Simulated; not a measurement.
Input:

Cr₃GeN:
Space group Pm-3m (No. 221); a = b = c = 3.8165 Å, α = β = γ = 90.00°

```csv
atom,site,symmetry,x,y,z
Ge,1a,m-3m,0.0000,0.0000,0.0000
N,1b,m-3m,0.5000,0.5000,0.5000
Cr,3c,4/mm.m,0.0000,0.5000,0.5000
```

This is the PBE-relaxed structure.

Q: All from plane-wave PAW PBE, unless another level is named. Give the electronic character.

A: metallic (no gap).

Q: Give the density of states at the Fermi level.

A: 0.89 states/eV per atom (mean over ±0.08 eV).

Q: Predict the formation energy from the elements (no fitted shifts).

A: -0.20 eV/atom.

Q: Next, the gap with spin–orbit coupling?

A: none (metallic).

A made-up cell: these elements were put on the sites of a structure type; neither database checked (COD, Materials Project) lists it. COD files the formula under space group No. 113. Whether it is the stable phase at ambient conditions was not checked. The cell was relaxed with PBE under the symmetry of its start; its stability against distortions is not shown here. The workflow began spin-polarised and lost its moments. The references are the lowest solids computed at this level, not always the standard phases (solids in place of the gases). Spin–orbit coupling is left out wherever it is not named.

Potentials: the earlier of the program's two PAW sets.
